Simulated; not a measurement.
# How far is this Al3InN4 from the hull?

Computed with DFT PBE, scalar-relativistic, plane waves, PAW. Settings: cutoff 420 eV, Γ-centred meshes spaced at most about 0.3 Å⁻¹ (2π included), Gaussian smearing. No spin polarisation.

Formation energies are uncorrected and refer to the elements' standard structures at the same level (N₂ as a molecule).

These are static total energies at zero pressure.

The competitors are the elements and 5 reference phases of this chemical system (from databases or known types: Al2InN3, AlIn2N3, AlInN2, AlN, InN), relaxed at the same level; other known phases may be missing.

The candidate was reached from: Al and In ordered on rock salt sites.

```yaml
crystal:
  lattice:
    - [3.03210, 0.00000, 0.00000]
    - [0.00000, 3.03210, 0.00000]
    - [0.00000, 0.00000, 8.53739]
  atoms:
    - { symbol: Al, position: [0.00000, 0.00000, 0.73133] }
    - { symbol: Al, position: [0.00000, 0.00000, 0.26867] }
    - { symbol: Al, position: [0.50000, 0.50000, 0.50000] }
    - { symbol: In, position: [0.50000, 0.50000, 0.00000] }
    - { symbol: N, position: [0.00000, 0.00000, 0.00000] }
    - { symbol: N, position: [0.50000, 0.50000, 0.27043] }
    - { symbol: N, position: [0.00000, 0.00000, 0.50000] }
    - { symbol: N, position: [0.50000, 0.50000, 0.72957] }
```

The lowest competing mixture at this composition:

```tsv
phase	space group	source	share of atoms	ΔE_f (eV/atom)
In	-	element	0.1250	-0.0017
N₂ gas	-	element	0.1250	0.000
AlN	P6_3mc (No. 186)	COD	0.7500	-1.368
```

The lowest database cell of In (-0.0017) lies slightly below the reference, hence the non-zero entry.

Problem. What are the hull's energy here, the candidate's formation energy and its margin?

Solution. The hull lies at -1.026 eV/atom, the weighted sum of the last column. The candidate has -0.625 eV/atom, which is 0.40 eV/atom above it. The candidate matches no cell in the subsets of the Crystallography Open Database and the Materials Project at hand. Such a cell could exist only far from equilibrium.
